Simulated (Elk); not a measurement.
# An alchemical path at a fixed count of electrons

The nuclei carry fractional charges, and the cell as many electrons: an alchemical model of alloying.

The cell is held:

```
cell (Å)
  3.6508 0.0000 0.0000
  0.0000 3.6508 0.0000
  0.0000 0.0000 3.6508
atom  nuclear charge  fractional position
  1  21.42  0.0000 0.0000 0.0000
  2  78.58  0.5000 0.5000 0.5000
```

The cell is a prototype at a set volume, not relaxed; it needn't be the stable phase.

Level of theory: DFT with PBEsol, scalar-relativistic, in Elk 11.2.3 (with local patches); a Γ-centred 10×10×10 k mesh, Fermi–Dirac smearing of 0.054 eV, R·Kmax = 7.5, lmax = 8, sphere radii Z=21.42 2.40, Z=78.58 2.40 bohr, no spin polarisation. all-electron APW+lo with Dirac cores.

Spin–orbit coupling is left out of the bands (the Dirac cores keep it), which matters for the heavy atoms. Elk's basis wasn't converged run by run.

Atoms 1, 2 change charge, one up and one down. A fractional atom takes the basis of the next heavier element. N(EF) comes from the interpolated density of states, gaps from the mesh and a band path.

| charges | gap (eV) | N(EF), interpolated DOS (states/eV/atom) | sphere electrons − Z, atom 1 | interstitial electrons |
| --- | --- | --- | --- | --- |
| 20.42 (Ca–Sc), 79.58 (Au–Hg) | 0.00 | 0.61 | -1.980 | ? |
| 20.92 (Ca–Sc), 79.08 (Au–Hg) | 0.00 | 0.84 | -2.105 | 4.080 |
| 21.42 (Sc–Ti), 78.58 (Pt–Au) | 0.00 | 1.70 | -2.137 | 4.149 |

(1) What belongs in the row "20.42 (Ca–Sc), 79.58 (Au–Hg)", column "interstitial electrons"?

## Answers

(1) 3.966.

Time and hardware: 3 timed runs behind this (inputs of 2 atoms) needed 59 to 60 s of wall time each, on one thread of Arm Neoverse N1. Launch command: `OMP_NUM_THREADS=1 elk`. The hosts were shared with other jobs.
